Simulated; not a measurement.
# Two structures of TiNb under several functionals

Plane-wave DFT with scalar-relativistic PAW potentials (420 eV, r2SCAN 500 eV). Each structure was relaxed within its symmetry at each level.
A. P4/mmm, 2 atoms in the computed cell, a = 3.273 Å, c = 3.256 Å; sites (symmetry × multiplicity) Nb 4/mmm × 1, Ti 4/mmm × 1
B. Cmmm, 2 atoms in the computed cell, a = 3.267 Å, b = 4.636 Å, c = 4.647 Å; sites (symmetry × multiplicity) Ti mmm × 2, Nb mmm × 2
(cells at PBE)

Task: Does the choice of functional change which is lower?

Result:
| level | E(B) − E(A) (meV/atom) | V(A) (Å³/atom) | V(B) (Å³/atom) |
| --- | --- | --- | --- |
| PBE | -42 | 17.44 | 17.60 |
| PBEsol | -39 | 16.77 | 16.93 |

No: at every level B is lower; the difference varies by 3 meV/atom between levels.

Timing: 4 timed runs behind this (inputs of 2 atoms) took 20 to 56 s of wall time each, on 1 to 2 threads of Arm Neoverse V2 or Intel Xeon Platinum 8259CL (Skylake/Cascade Lake), where recorded. Some hosts were shared, and the program was a development build.
